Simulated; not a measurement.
**Sn: stiffness from a series of strains**

```
CELL_PARAMETERS angstrom
0.00000 3.24560 3.24560
3.24560 0.00000 3.24560
3.24560 3.24560 0.00000
ATOMIC_POSITIONS crystal
Sn 0.50000 0.50000 0.50000
Sn 0.75000 0.75000 0.75000
```

Atom numbers follow the list: Sn1, Sn2.

The conventional cell has a = 6.491 Å, b = 6.491 Å, c = 6.491 Å, α = 90.00°, β = 90.00°, γ = 90.00°. Sn (atom 1) is surrounded by 4 Sn at 2.81 Å.

The cell is COD entry 9008568, as deposited and not checked against the literature; nothing was relaxed.

No spin–orbit coupling, which matters for the heavy atoms here.

Method: DFT, PBEsol, all-electron LAPW, scalar-relativistic.

The runs use a Γ-centred 11×11×11 k mesh, Fermi–Dirac smearing of 0.05 eV, basis error target 1 meV/atom, no spin polarisation.

The strain is applied along the Cartesian axes of the cell as listed (γ is the engineering shear, twice εxy = εyz = εzx). Fractional coordinates are held (clamped ions).

σ is the change of stress from the unstrained cell, whose pressure is 0.99 GPa (positive in compression); in σ tension is positive, so slopes are stress–strain coefficients at that pressure. In a metal the k mesh adds noise.

Only quantities that a quadratic follows smoothly over the whole series are listed; rougher ones are left out.

```csv
γ,σxy (GPa)
-0.0200,-1.09
-0.0100,-0.53
0.0000,0.00
0.0200,0.98
```

Fit the series and read off the stiffness at zero strain.

Least-squares fits y = p0 + p1 x + p2 x² to the rows give σxy (GPa): p1 = 51.7, p2 = -140. So C44 (clamped ions) = 52 GPa.

One run, at γ = 0.0100, is withheld. Predict its row.

The fits give 0.50; the run gave 0.50.

Cost: 5 timed runs behind this (inputs of 2 atoms) needed 16 to 67 s of wall time each (median 60 s), on one thread of Intel Xeon 6975P-C (Granite Rapids) or Intel Xeon Platinum 8375C (Ice Lake). Launch command: `dft run input.yaml --threads 1 --pin off --max-ram 3072MiB --backend cpu --events-out ev --progress --plain --runs-dir out`. The hosts were shared, so the times are rough. The program was a development build.
